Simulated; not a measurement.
Task: Free-standing sheets of P2Si, buckled pentagonal (penta-graphene)-type layer and ZrO2, P-4m2 layer are relaxed with r²SCAN+D4 (plane waves, PAW), and their levels computed with HSE06. Aligned at the vacuum level, what band offsets and what type of junction result?

Result: P2Si: VBM -6.39, CBM -3.73 eV; ZrO2: VBM -8.62, CBM -2.66 eV. Valence offset 2.23 eV (P2Si higher), conduction offset 1.07 eV (P2Si lower): type I (straddling).

Natural alignment of Kohn–Sham levels: no interface dipole, strain or quasiparticle shift.

All cells were relaxed under the symmetry of their starts (and spin orders); stability against distortions was not tested throughout. Rows with no word on spin ran without spin polarisation. Spin–orbit coupling is left out wherever it is not named. Constructed layers (a layer type filled with these elements): P2Si, buckled pentagonal (penta-graphene)-type layer; ZrO2, P-4m2 layer.

Potentials: the later of the program's two PAW sets.

Edges and masses are those of Kohn–Sham bands, whose gap is no quasiparticle gap.
